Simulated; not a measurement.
Fe2OTe2:
```yaml
crystal:
  lattice:
    - [3.86511, 0.00000, 0.00000]
    - [0.00000, 3.86511, 0.00000]
    - [0.00000, 0.00000, 34.00000]
  atoms:
    - { symbol: O, position: [0.00000, 0.00000, 0.50000] }
    - { symbol: Fe, position: [0.50000, 0.00000, 0.50000] }
    - { symbol: Fe, position: [0.00000, 0.50000, 0.50000] }
    - { symbol: Te, position: [0.50000, 0.50000, 0.55594] }
    - { symbol: Te, position: [0.50000, 0.50000, 0.44406] }
```
The run is spin-polarised; directions of the spins, atom by atom: 0 ↑ ↑ 0 0.
Free-standing layer in the xy plane with vacuum along z and no interaction between images.

Relaxed with PBE. Special points in fractions of this cell's reciprocal vectors: M (0.500, 0.500, 0.000); Γ (0.000, 0.000, 0.000); X (0.000, 0.500, 0.000).

**Question.** List the band energies nearest the Fermi level at these points for PBE in a plane-wave PAW code.

**Answer.** In eV from the Fermi level; about four levels below and three above (degenerate sets whole), none deeper than 8.9 eV; points with the same levels are listed once.

```json
[
 {"k": "M ↑", "below": "-2.14 -1.12 -1.12 -0.97", "above": "0.81 0.81 1.44"},
 {"k": "Γ ↑", "below": "-1.46 -0.43 -0.39 -0.39", "above": "1.13 1.13 3.77"},
 {"k": "X ↑", "below": "-2.19 -1.65 -1.50 -1.26", "above": "0.06 0.16 1.04"},
 {"k": "M ↓", "below": "-2.95 -2.95 -2.42 -0.99 -0.99", "above": "0.34 0.49 1.02 1.02"},
 {"k": "Γ ↓", "below": "-0.98 -0.55 -0.31 -0.31", "above": "0.17 0.17 0.25"},
 {"k": "X ↓", "below": "-1.81 -0.56 -0.44 -0.37", "above": "0.56 0.62 0.93"}
]
```

Space group P4/mmm (V2Se2O-type). The layer was typed in or built on a layer type; whether it exists free-standing was not checked. The cell was relaxed with PBE under the symmetry of its start; its stability against distortions is not shown here. Spin order of the final state: ferromagnetic, chosen from 5 collinear starts compared on coarse meshes (ties went to the first, and starts can fall back to one state), not a proven ground state. No Hubbard U is applied. The compound may be a true metal, but semilocal functionals without U, or a wrong spin order, can also close a gap. Scalar-relativistic: spin–orbit coupling is off unless named, which matters more the heavier the elements.

Potentials: the later of the program's two PAW sets.
